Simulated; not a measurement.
## CSi₂ as a free-standing sheet: computed properties

CSi$_{2}$:
```
CELL_PARAMETERS angstrom
      4.21348     0.00000     0.00000
      0.00000     4.21348     0.00000
      0.00000     0.00000    31.00000
ATOMIC_POSITIONS crystal
  C  0.00000 0.00000 0.50000
  C  0.50000 0.50000 0.50000
  Si 0.21080 0.71080 0.53636
  Si 0.78920 0.28920 0.53636
  Si 0.71080 0.78920 0.46364
  Si 0.28920 0.21080 0.46364
```
Free-standing layer in the xy plane with vacuum along z and no interaction between images.

Method: DFT-PBE with PAW potentials. Lattice and atoms are relaxed at this level; other levels are named.

Structure:

- In-plane lattice: a = 4.213 Å
- Distance between the outermost nuclei: 2.25 Å

Electronic structure:

- Electronic character: metallic
- Work function: 5.22 eV

Phonons:

* **Highest zone-centre frequency**: 92.5 meV
* **Dynamical stability at Γ**: no clearly imaginary mode

Space group P-42_1m (buckled pentagonal (penta-graphene)-type). The layer was typed in or built on a layer type; whether it exists free-standing was not checked. The cell was relaxed with PBE under the symmetry of its start. As this level gives no gap, phonon frequencies hold no LO–TO term and depend on the k-mesh and smearing (Fermi–Dirac, 0.1 eV here).

Potentials: the later of the program's two PAW sets.
